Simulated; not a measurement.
# Data sheet: BP (DFT)

BP:
```yaml
crystal:
  lattice:
    - [3.18031, 0.00000, 0.00000]
    - [-1.59015, 2.75423, 0.00000]
    - [0.00000, 0.00000, 7.87132]
  atoms:
    - { symbol: B, position: [0.33333, 0.66667, 0.25000] }
    - { symbol: P, position: [0.66667, 0.33333, 0.25000] }
    - { symbol: P, position: [0.33333, 0.66667, 0.75000] }
    - { symbol: B, position: [0.66667, 0.33333, 0.75000] }
```

Space group P6_3/mmc (No. 194); conventional cell a = 3.1803 Å, b = 3.1803 Å, c = 7.8713 Å, α = 90.00°, β = 90.00°, γ = 120.00°.

Method: plane-wave PAW LDA. The cell and atoms are relaxed at this level. Other levels are named where they apply.

Cell and energy:

Volume per atom: 17.24 Å³
Density: 2.01 g/cm³
Formation energy from the elements (no fitted shifts): 0.049 eV/atom

Electronic structure:

- Band gap: 0.55 eV (indirect)
- Valence-band maximum: on the K–Γ line, 12 % of the way from K
- Conduction-band minimum: at M (3 equivalent valleys)
- Smallest direct gap on the standard path: 0.73 eV
- Electron effective mass: 0.17, 1.0, 4.3 mₑ (principal values)
- Hole effective mass: 0.11, 1.4, 2.2 mₑ (principal values)

Mechanics:

* **Bulk modulus (Birch–Murnaghan fit)**: 10.8 GPa
* **Pressure derivative B′**: 7.3

Phonons:

- Highest zone-centre frequency (without LO–TO term) = 976 cm⁻¹
- Zone-centre stability = unstable, softest mode 30i cm⁻¹

The start of the workflow was typed in or built on a structure type; neither database checked (COD, Materials Project) lists it. It is not the phase usual at ambient conditions (space group No. 216). The cell was relaxed with LDA under the symmetry of its start; phonons show weakly imaginary modes. A crystal of weakly bound layers computed without a dispersion correction: the cell and the soft elastic constants depend strongly on that. The references are the lowest solids computed at this level, not always the standard phases.

Potentials: the earlier of the program's two PAW sets. The files were generated under PBE; for other functionals the program regenerates the frozen cores, and for LDA and PBEsol the local potential too.
